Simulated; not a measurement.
## Which starts lead to the lowest Zr7B cell?

Level of theory: DFT PBE, scalar-relativistic, plane waves, PAW. Each cell gets a short relaxation within its symmetry: 420 eV, a coarse mesh through Γ, smearing of 0.2 eV, at most 16 steps to 0.08 eV/Å and 0.8 GPa. No spin polarisation. Energies are free energies per atom, good to about 0.1 eV/atom between metallic cells, end volumes are rough, and groups of ends are read at 0.1 Å.

The candidates are structure types from databases with the species swapped, cells proposed by chemical analogy and random cells on Wyckoff sites, with guessed sizes.

| # | made from | sites | V start (Å³/atom) |
| --- | --- | --- | --- |
| 1 | random sites (P6/mmm) | Zr 6j, 1a; B 1b | 19.1 |
| 2 | Mg7Al cell (P-6m2) | Zr 3j, 3k, 1f; B 1a | 20.2 |
| 3 | random sites (Fm-3m) | Zr 24e, 4a; B 4b | 17.6 |
| 4 | Mg7Cu cell (P-6m2) | Zr 3j, 3k, 1b; B 1e | 19.9 |
| 5 | random sites (P6/mmm) | Zr 4h, 3f; B 1a | 16.1 |
| 6 | Mg7Sn cell (P-6m2) | Zr 3j, 3k, 1d; B 1a | 19.2 |
| 7 | random sites (P4/mmm) | Zr 4i, 2h, 1d; B 1a | 18.3 |
| 8 | random sites (F-43m) | Zr 24f, 4c; B 4a | 16.8 |
| 9 | proposed by analogy (R-3) | Zr 18f, 3b; B 3a | 20.2 |
| 10 | Mg7Zn cell (P-6m2) | Zr 3k, 3j, 1e; B 1b | 19.9 |
| 11 | random sites (P6/mmm) | Zr 4h, 3g; B 1b | 15.6 |
| 12 | random sites (P4/mmm) | Zr 4j, 2f, 1c; B 1a | 15.0 |
| 13 | random sites (Pm-3m) | Zr 3d, 3c, 1b; B 1a | 17.9 |
| 14 | random sites (P6/mmm) | Zr 6i, 1a; B 1b | 16.4 |
| 15 | random sites (P6/mmm) | Zr 3g, 2c, 2e; B 1a | 16.2 |
| 16 | proposed by analogy (Fm-3m) | Zr 4b, 24d; B 4a | 20.2 |
| 17 | random sites (R-3m) | Zr 18g, 3a; B 3b | 18.7 |
| 18 | Fe7Co cell (Im-3m) | Zr 6b, 8c; B 2a | 16.1 |
| 19 | proposed by analogy (P-6m2) | Zr 2h, 2g, 2h, 1b; B 1a | 20.2 |
| 20 | random sites (Pm-3m) | Zr 6e, 1b; B 1a | 15.5 |
| 21 | random sites (R32) | Zr 18f, 3a; B 3b | 16.0 |
| 22 | random sites (Fm-3m) | Zr 24d, 4b; B 4a | 18.4 |
| 23 | random sites (P6/mmm) | Zr 2c, 2d, 3f; B 1a | 18.2 |
| 24 | proposed by analogy (P-3m1) | Zr 2d, 2d, 2d, 1b; B 1a | 20.2 |
| 25 | random sites (I4/mmm) | Zr 8i, 4d, 2a; B 2b | 19.5 |
| 26 | random sites (R-3m) | Zr 9d, 9e, 3a; B 3b | 18.5 |
| 27 | random sites (F-43m) | Zr 24f, 4d; B 4a | 17.7 |
| 28 | Si7Ge cell (P-43m) | Zr 4e, 3c; B 1a | 20.5 |
| 29 | LiMg7 cell (P-6m2) | Zr 3k, 3j, 1c; B 1f | 21.0 |
| 30 | random sites (Fm-3m) | Zr 24e, 4b; B 4a | 18.1 |

Problem. Rank the ends, and say which starts fall together.

Solution. The lowest end has space group P-3m1 (No. 164) and 21.7 Å³/atom; only candidate 24 reaches it. The lowest start before relaxing, candidate 24, is that one. 1 other end lies within 0.1 eV/atom of it, so the top isn't resolved yet.

```
 #  E start (eV/atom)  E end (eV/atom)  end group  V end (Å³/atom)       finished  same end as
24               0.06             0.00      P-3m1             21.7            yes            -
 9               0.08             0.02        R-3             22.0            yes            -
19               0.18             0.11      P-6m2             21.7            yes            -
21               1.84             0.11       R-3m             22.3            yes            -
10               0.33             0.30      P-6m2             20.9            yes            -
 6               0.41             0.30      P-6m2             20.9            yes           10
 2               0.35             0.32      P-6m2             21.0            yes           10
 4               0.35             0.32      P-6m2             21.0            yes           10
29               0.34             0.32      P-6m2             21.0            yes           10
16               0.33             0.32      Fm-3m             20.8            yes            -
26               0.74             0.32      Fm-3m             20.8            yes           16
27               2.19             0.34      F-43m             23.9            yes            -
 8               3.50             0.34      F-43m             23.9            yes           27
22               0.45             0.34      Fm-3m             21.0            yes           16
18               0.77             0.37      Im-3m             20.7            yes            -
14               4.83             0.50     P6/mmm             21.1            yes            -
15               2.62             0.75     P6/mmm             23.3            yes            -
12              10.86             0.76     P4/mmm             23.3  stopped early            -
17               2.97             0.79       R-3m             23.0            yes            -
13               1.31             0.99      Pm-3m             22.4            yes            -
11               4.86             1.18     P6/mmm             26.7            yes            -
 5               3.83             1.18     P6/mmm             26.6            yes           11
 3               3.20             1.33      Fm-3m             29.6            yes            -
30              10.25             1.33      Fm-3m             29.4            yes            3
 7               4.88             1.37     P4/mmm             25.0            yes            -
28               2.66             1.67      P-43m             28.5            yes            -
 1               7.46             2.01     P6/mmm             31.1            yes            -
20              11.01             2.33      Pm-3m             39.0            yes            -
25               5.07             2.54     I4/mmm             37.1            yes            -
23               7.99             2.62     P6/mmm             43.2            yes            -
```

Energies count from the lowest end; groups are read at 0.1 Å. Cells stopped early, at the step cap or the time limit, are upper bounds. Ends are matched loosely, so a merged end can be a slightly distorted copy, and ends listed apart can be strained forms of one structure.

A magnetic state wasn't ruled out in cells without spin, among them R-3, R-3m. The runs shown took about 32 CPU minutes on Intel(R) Xeon(R) Processor @ 2.70GHz, a shared host. Some types were kept out of the candidates beforehand, so the set may lack a known form.
